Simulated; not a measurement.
# A decomposition energy, worked out: Sr3Bi

All numbers below come from DFT PBE, scalar-relativistic, plane waves, PAW. All cells share a 420 eV cutoff and Γ-centred k meshes spaced at most about 0.3 Å⁻¹ (about 0.25 or finer for metals, 2π included). No spin polarisation.

Energies over the elements count from the elements' standard structures at the same level, with no fitted energy shifts.

All energies are static (0 K, no zero-point motion). These runs have no spin–orbit coupling, which can matter for Bi.

A trial structure of Sr3Bi (reached from: Sn3Pb type (Pmmm); relaxed: space group Pmmm (No. 47), a = 3.920 Å, b = 4.581 Å, c = 11.835 Å) has a formation energy of -0.071 eV/atom. At its composition the lowest mixture among the elements and 7 reference phases computed alike (others may be missing) consists of these:

```csv
phase,source,ΔE_f (eV/atom)
Sr (solid),element,0.000
Sr5Bi3 (P6_3/mcm),Materials Project,-0.887
```

Question: Write the balanced decomposition and find its energy per atom, per formula unit and per mole of formula units.

Answer: Balancing Sr and Bi gives 3 Sr3Bi → 4 Sr + Sr5Bi3. The left side holds 12 atoms, and the products take 4/12 (Sr) and 8/12 (Sr5Bi3) of them. The mixture therefore lies at 4/12 × (0.000) + 8/12 × (-0.887) = -0.591 eV/atom. The reaction energy is -0.591 − (-0.071) = -0.520 eV/atom. Times 4 atoms that is -2.080 eV per Sr3Bi, and times 96.485 it is -201 kJ per mole of Sr3Bi. Decomposition is downhill, so the trial structure is unstable against this mixture.
